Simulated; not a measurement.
hypothetical Sb (diamond)

```yaml
crystal:
  lattice:
    - [0.00000, 6.98631, 6.98631]
    - [3.49316, 3.49316, 6.98631]
    - [3.49316, 3.49316, 0.00000]
  atoms:
    - { symbol: Sb, position: [0.00000, 0.75000, 0.75000] }
    - { symbol: Sb, position: [0.50000, 0.75000, 0.75000] }
    - { symbol: Sb, position: [0.00000, 0.50000, 0.50000] }
    - { symbol: Sb, position: [0.50000, 0.50000, 0.50000] }
```

The atoms are displaced by Q × the pattern below (from a DFPT mode at X = (0.5, 0.5, 0.0), largest move 1; Q in Å), at fixed cell. It is one choice among 2 degenerate patterns. (q is in reciprocal vectors of the primitive cell; the cell shown is doubled to hold the pattern.)

| atom | x | y | z |
|---|---|---|---|
| Sb3 | 0.000 | 0.000 | -1.000 |
| Sb4 | 0.000 | 0.000 | 1.000 |

Atoms not listed stay in place.

Calculation: PBE (plane waves to 420 eV, PAW, scalar-relativistic). k mesh 12×12×12 (Γ-centred), Fermi-Dirac smearing 0.05 eV. E stands for the smeared free energy. With partly filled bands, energies and forces of such displacements shift with the k mesh and the smearing. Sb was placed on the diamond prototype; in this space group it isn't among the measured cells at hand, so it is a hypothetical phase, unless it forms under other conditions; the measured ambient cells at hand have space group No. 166. Sb was relaxed with its symmetry unable to fall. Spin-orbit coupling is left out, though Sb is heavy. ΔE is measured from the undisplaced structure.

The scan covers Q from -0.180 to 0.180 Å in 13 points.

Q: Which space group does the distorted structure have?

A: P-4m2 (No. 115), lowered from Fd-3m.

Q: What is the energy change at Q = 0.180 Å?

A: 98 meV/cell.

Q: What harmonic wavenumber does the curvature at Q = 0 give?

A: 79 cm⁻¹.

(For displaced atoms, the force is minus the slope of the energy, and its curvature is a force constant, which sets phonon frequencies.)
